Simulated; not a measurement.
Sc₂C in space group P4/nmm (No. 129; Sc on 2a, Sc on 2c, C on 2c) under volume change, DFT-LDA with PAW potentials, shape and atoms relaxed at each volume.

```csv
V (Å³/atom),E − E(relaxed) (meV/atom),P (GPa)
12.438,?,?
12.848,21.2,8.70
13.258,5.0,4.03
13.668,0.0,0.00
14.078,4.5,-3.46
14.488,17.3,-6.42
14.898,?,?
```

Complete the blanks.


- 14.898, E − E(relaxed) (meV/atom): 37.1
- 14.898, P (GPa): -9.00
- 12.438, E − E(relaxed) (meV/atom): 50.2
- 12.438, P (GPa): 14.09

What does a third-order Birch–Murnaghan fit give for V₀, B₀ and B′?

V₀ = 13.67 Å³/atom, B₀ = 124 GPa, B′ = 3.9.

The cell is a constructed one: a structure type filled with these elements; neither database checked (COD, Materials Project) lists it. Its standing as an ambient phase is unchecked. The LDA relaxation kept the symmetry of its start. At this level the phase is dynamically unstable (imaginary phonons). The run is not spin-polarised.

Potentials: the earlier of the program's two PAW sets. The files were generated under PBE; for other functionals the program regenerates the frozen cores, and for LDA and PBEsol the local potential too.
